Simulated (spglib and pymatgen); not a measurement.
The cell below is in an arbitrary setting: basis, origin, orientation and order of atoms are not standard.

```xyz
12
Lattice="4.5416 1.3291 3.0514 2.2305 6.3032 4.3247 -6.9367 -3.6086 1.5062" Properties=species:S:1:pos:R:3 pbc="T T T"
Ru    -1.3271     1.6060     3.4414
Ru    -0.2119     4.7576     5.6037
Ru    -3.6802     2.9533     6.3568
Ru    -4.7955    -0.1983     4.1945
S     -0.6699    -0.2187     2.0965
S     -0.3755     3.4652     7.5718
S      2.2629     1.0759     2.3624
S      4.3936     4.5247     5.2071
S     -2.5063     0.0164     4.7272
S      0.4265     1.3110     4.9932
S     -1.9843     3.4307     4.7864
S      1.4608     3.2301     4.9411
```

Problem. What is the symmetry of this crystal? Give space group, standard cell and sites.

Solution. Cubic, point group m-3, Pearson symbol cP12; the primitive cell holds 12 atoms. Sites, in one of the equivalent choices of origin:

Space group Pa-3 (No. 205); a = b = c = 5.631 Å, α = β = γ = 90.00°

```json
[
 {"atom": "Ru", "site": "4a", "symmetry": ".-3.", "x": "0.0000", "y": "0.0000", "z": "0.0000"},
 {"atom": "S", "site": "8c", "symmetry": ".3.", "x": "0.3882", "y": "0.3882", "z": "0.3882"}
]
```

Coordinates from mp-2030 of the Materials Project (computed, not measured). By spglib and pymatgen, symprec 0.01 Å.
